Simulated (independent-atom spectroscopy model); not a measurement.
## Y₂CoRu₃: ion backscattering

Material: Y₂CoRu₃, density 8.698 g/cm³ (from a DFT-relaxed cell). Calculated for a thin film: kinematic factor at the mean atomic weight, Rutherford cross section in the laboratory frame with L'Ecuyer screening, area = atoms × cross section. Energy loss, isotope splitting and nuclear resonances are left out, resolution is ideal, and atoms about as light as the ion give no peak.

Conditions: 0.1 MeV ¹H ions, scattering angle 160°.

| energy (keV) | assignment | relative intensity | kinematic factor | cross section (b/sr) |
| --- | --- | --- | --- | --- |
| 93.6 | Co | 13.0 | 0.9358 | 96.3 |
| 95.7 | Y | 53.0 | 0.9570 | 196 |
| 96.2 | Ru | 100.0 | 0.9621 | 246 |
